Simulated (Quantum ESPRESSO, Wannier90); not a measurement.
# WS2 (R3m): Wannier90 run

Structure: Materials Project mp-9813, symmetrised, not relaxed again. COD (Crystallography Open Database) has the formula in 2 space groups, this one among them (matched by group alone). Computed values, not measurements, from PBE: Quantum ESPRESSO (norm-conserving PseudoDojo potentials, cutoff 60 Ry, no spin polarisation, no spin-orbit coupling) on a Γ-centred 12×12×12 mesh, then Wannier90. Density: 12×12×12 mesh, cold smearing 0.01 Ry. The cell is built of weakly bound layers, chains or molecules, whose nearest atoms lie 3.84 Å apart. Database cells relaxed without dispersion often hold them too far apart, which can enlarge gaps and weakens couplings between them; spacing and stacking were not compared with the measured crystal. Spin-orbit coupling is left out although heavy elements are present.

```
begin unit_cell_cart
ang
   -1.5924351455    2.7581785798    0.0000000000
   -3.1848702911    0.0000000000    0.0000000000
   -1.5924351455    0.9193928599    6.4898000000
end unit_cell_cart
mp_grid = 12 12 12
```

Q: Which shells of neighbouring k-points and which b-vectors and weights does Wannier90 pick for this cell and mesh?

A: 
```
 *---------------------------------- K-MESH ----------------------------------*
 +----------------------------------------------------------------------------+
 |                    Distance to Nearest-Neighbour Shells                    |
 |                    ------------------------------------                    |
 |          Shell             Distance (Ang^-1)          Multiplicity         |
 |          -----             -----------------          ------------         |
 |             1                   0.080680                      2            |
 |             2                   0.161361                      2            |
 |             3                   0.191730                      6            |
 |             4                   0.197308                      6            |
 |             5                   0.218196                      6            |
 |             6                   0.232634                      6            |
 |             7                   0.242041                      2            |
 |             8                   0.267352                      6            |
       ... (lines left out)
 +----------------------------------------------------------------------------+
 | The b-vectors are chosen automatically                                     |
 | The following shells are used:                       1,  3                 |
 +----------------------------------------------------------------------------+
 |                        Shell   # Nearest-Neighbours                        |
 |                        -----   --------------------                        |
 |                          1               2                                 |
 |                          2               6                                 |
 +----------------------------------------------------------------------------+
 | Completeness relation is fully satisfied [Eq. (B1), PRB 56, 12847 (1997)]  |
 +----------------------------------------------------------------------------+
 |                  b_k Vectors (Ang^-1) and Weights (Ang^2)                  |
 |                  ----------------------------------------                  |
 |            No.         b_k(x)      b_k(y)      b_k(z)        w_b           |
 |            ---        --------------------------------     --------        |
 |             1         0.000000    0.000000    0.080680    73.729893        |
 |             2         0.000000    0.000000   -0.080680    73.729893        |
 |             3        -0.164402   -0.094917   -0.026893     9.249671        |
 |             4         0.000000    0.189835   -0.026893     9.249671        |
 |             5        -0.164402    0.094917    0.026893     9.249671        |
 |             6         0.164402    0.094917    0.026893     9.249671        |
 |             7         0.000000   -0.189835    0.026893     9.249671        |
 |             8         0.164402   -0.094917   -0.026893     9.249671        |
```
